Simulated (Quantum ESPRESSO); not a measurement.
Kohn-Sham bands of Al2O3 (C2/m)

```xyz
10
Lattice="0.0000 2.9075 0.0000 -1.3644 0.0000 5.4469 5.8964 -1.4537 0.0000" Properties=species:S:1:pos:R:3 pbc="T T T"
Al    -1.3457     0.0000     1.1131
Al     1.3457     0.0000    -1.1131
Al     1.4305    -1.4537     1.7292
Al    -1.4305     1.4537    -1.7292
O     -1.7461     0.0000    -0.5938
O      1.7461     0.0000     0.5938
O      0.4078    -1.4537    -1.4028
O     -0.4078     1.4537     1.4028
O      2.6369     0.0000    -2.3590
O     -2.6369     0.0000     2.3590
```

Structure: Materials Project mp-7048, symmetrised, not relaxed again. COD (Crystallography Open Database) has the formula in 3 space groups, this one among them (matched by group alone). Level: PBEsol, no spin polarisation, no spin-orbit coupling; pw.x of Quantum ESPRESSO at 68 Ry with PseudoDojo potentials, 6×4×6 k-points, Wannier90. Density: 12×6×12 mesh, cold smearing 0.01 Ry.

Energies are relative to the valence-band maximum; weights are on the orthonormalised atomic waves of the pseudopotential files, averaged over the group. 48 electrons a cell are treated as valence.

**Question.** Into which isolated groups do the bands fall, where do they lie and what are they made of?

**Answer.** 
```tsv
bands	from (eV)	to (eV)	filling	weight on atomic waves
1–6	-19.15	-16.40	filled	O 2s 75 %, Al 3p 18 %, Al 3s 6 %
7–24	-6.86	0.00	filled	O 2p 86 %, Al 3p 8 %
```

The Kohn-Sham gap over both meshes and the path is 4.66 eV.
